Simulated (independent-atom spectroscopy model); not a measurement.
**X-ray reflectivity of BaTiO₃ / SiO₂**

Calculated: specular X-ray reflectivity by Parratt recursion with Névot-Croce roughness and Henke factors; no beam divergence or background; θ is the grazing angle of incidence, not 2θ. Photon energy 8047.8 eV; layers from the top.

```
 layer  density (g/cm³)  thickness (nm)  roughness of its top (nm)
BaTiO₃             5.45            3.02                       0.41
  SiO₂              2.2       substrate                       0.56
```

(θ (°), log₁₀ R): (0.100, -0.03), (0.150, -0.05), (0.200, -0.10), (0.250, -0.70), (0.300, -1.01), (0.350, -1.23), (0.400, -1.40), (0.450, -1.55), (0.500, -1.70), (0.550, -1.83), (0.600, -1.96), (0.650, -2.09), (0.700, -2.22), (0.750, -2.35), (0.800, -2.48), (0.850, -2.61), (0.900, -2.75), (0.950, -2.89), (1.000, -3.03), (1.050, -3.18), (1.100, -3.34), (1.150, -3.51), (1.200, -3.68), (1.250, -3.86), (1.300, -4.04), (1.350, -4.22), (1.400, -4.39), (1.450, -4.53), (1.500, -4.64), (1.550, -4.70), (1.600, -4.72), (1.650, -4.73), (1.700, -4.72), (1.750, -4.72), (1.800, -4.73), (1.850, -4.74), (1.900, -4.76), (1.950, -4.79), (2.000, -4.83), (2.050, -4.88)

The reflectivity stays below one half from 0.25° on. Away from its ends the grid shows no minima deeper than 0.02 in log₁₀ R, and log₁₀ R is -4.9 at 2.05°.
